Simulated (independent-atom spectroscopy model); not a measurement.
Simulated survey. Each area is atoms × Dirac-Hartree-Slater cross section × dipole angular factor (unpolarised light) × TPP-2M mean free path, with flat transmission and tabulated elemental binding energies, so there are no chemical shifts. The TPP-2M gap parameter is set to 0, which shortens the paths if the solid is an insulator. Listed are full shells bound by more than 14 eV, with kinetic energy above 150 eV and area above 1 % of the strongest (a doublet is listed only if both partners pass the cuts on binding and kinetic energy, and then whole if its stronger partner passes 1 %); Auger lines and the 2s levels of N, O and F are left out, and shallow levels are bands in real solids. Conditions: photon energy 1253.6 eV, 90° between source and analyser; density 7.236 g/cm³.

**Question.** Which composition gives this spectrum?

```csv
binding energy (eV),relative intensity
23.1,6.1
24.4,3.1
29.2,23.9
29.8,16.4
43.8,3.3
58.9,19.9
59.9,10.2
101.0,12.3
120.8,58.7
124.9,30.2
155.8,35.9
157.7,24.7
180.1,28.8
298.8,39.5
310.6,19.9
392.0,15.6
778.1,100.0
793.2,50.3
925.1,29.3
```

In this model the signal per atom, relative to the largest, is 0.593 for the peak at 298.8, 0.352 for the peak at 120.8, 1.00 for the peak at 778.1.

A. Y₂CoGe₆
B. YCo₂Ge₂
C. Y₂Co₃Ge₅
D. YCoGe₂

**Answer.** C. Assignments: 23.1 Y 4p3/2, 24.4 Y 4p1/2, 29.2 Ge 3d5/2, 29.8 Ge 3d3/2, 43.8 Y 4s, 58.9 Co 3p3/2, 59.9 Co 3p1/2, 101.0 Co 3s, 120.8 Ge 3p3/2, 124.9 Ge 3p1/2, 155.8 Y 3d5/2, 157.7 Y 3d3/2, 180.1 Ge 3s, 298.8 Y 3p3/2, 310.6 Y 3p1/2, 392.0 Y 3s, 778.1 Co 2p3/2, 793.2 Co 2p1/2, 925.1 Co 2s. Intensity over signal per atom gives Y 39.5/0.593 ≈ 67, Ge 58.7/0.352 ≈ 170, Co 100.0/1.00 ≈ 100, in the ratio 2 : 5 : 3.
